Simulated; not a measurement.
The relaxed structure here is a generated cell of TiSi2: the first start was made by placing the elements on the sites of a structure type, and the end was not matched to a known phase here, so it may be hypothetical. Known forms of TiSi2 include space group No. 63, 70.

A relaxed structure of TiSi2. The numbers are results of PBE (plane waves to 420 eV, PAW, scalar-relativistic), not measurements.

```xyz
3
Lattice="0.0000 2.9746 2.9746 2.9746 0.0000 2.9746 2.9746 2.9746 0.0000" Properties=species:S:1:pos:R:3 pbc="T T T"
Ti     0.0000     0.0000     0.0000
Si     1.4873     1.4873     1.4873
Si     4.4620     4.4620     4.4620
```

Task: Determine the symmetry and give the standard cell with its independent sites.

Result: Space group Fm-3m (No. 225); a = 5.949 Å, b = 5.949 Å, c = 5.949 Å, α = 90.00°, β = 90.00°, γ = 90.00°

```tsv
atom	site	symmetry	x	y	z
Ti	4a	m-3m	0.0000	0.0000	0.0000
Si	8c	-43m	0.2500	0.2500	0.2500
```

This is the fluorite type.

Task: Give the shortest distances between elements (the closest pairs, up to four, under 3.6 Å).

Result: Si–Ti 2.58 Å; Si–Si 2.97 Å.

The volume per atom is 17.55 Å³, the density is 3.28 g/cm³ and the band gap is zero (metallic). The density of states at the Fermi level is about 1.2 states/eV/atom (0.05 eV Fermi–Dirac broadening, 14×14×14 k-mesh).

No spin polarisation in the result. A magnetic state may lie lower.

The run could not lower the symmetry of its start; a shaken copy of this end point relaxes with PBE to C2/m (No. 12), 0.52 eV/atom lower.
